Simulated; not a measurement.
A starting guess for SiO2:

```yaml
crystal:
  lattice:
    - [4.90190, 0.00000, 0.00000]
    - [-2.45095, 4.24517, 0.00000]
    - [0.00000, 0.00000, 5.39880]
  atoms:
    - { symbol: O, position: [0.41300, 0.27110, 0.21720] }
    - { symbol: O, position: [0.72890, 0.14190, 0.55053] }
    - { symbol: O, position: [0.85810, 0.58700, 0.88387] }
    - { symbol: O, position: [0.27110, 0.41300, 0.78280] }
    - { symbol: O, position: [0.14190, 0.72890, 0.44947] }
    - { symbol: O, position: [0.58700, 0.85810, 0.11613] }
    - { symbol: Si, position: [0.46730, 0.00000, 0.33333] }
    - { symbol: Si, position: [0.00000, 0.46730, 0.66667] }
    - { symbol: Si, position: [0.53270, 0.53270, 0.00000] }
```

**Question.** What pressure and largest force component does the unnamed program at the PBEsol level (PAW) find here?

**Answer.** 3.7 GPa and 0.24 eV/Å.

**Question.** Cell and atoms are relaxed under the start's symmetry. What changes?

**Answer.** The volume grows by 2.6 %; space group P3_121. Structure at the end of this first relaxation, on a 6×6×5 k-mesh:
```yaml
crystal:
  lattice:
    - [4.94653, 0.00000, 0.00000]
    - [-2.47326, 4.28382, 0.00000]
    - [0.00000, 0.00000, 5.43934]
  atoms:
    - { symbol: O, position: [0.41247, 0.26725, 0.21473] }
    - { symbol: O, position: [0.73275, 0.14522, 0.54806] }
    - { symbol: O, position: [0.85478, 0.58753, 0.88139] }
    - { symbol: O, position: [0.26725, 0.41247, 0.78527] }
    - { symbol: O, position: [0.14522, 0.73275, 0.45194] }
    - { symbol: O, position: [0.58753, 0.85478, 0.11861] }
    - { symbol: Si, position: [0.47017, 0.00000, 0.33333] }
    - { symbol: Si, position: [0.00000, 0.47017, 0.66667] }
    - { symbol: Si, position: [0.52983, 0.52983, 0.00000] }
```

Symmetry was held in the PBEsol relaxation.

Potentials: the later of the program's two PAW sets.
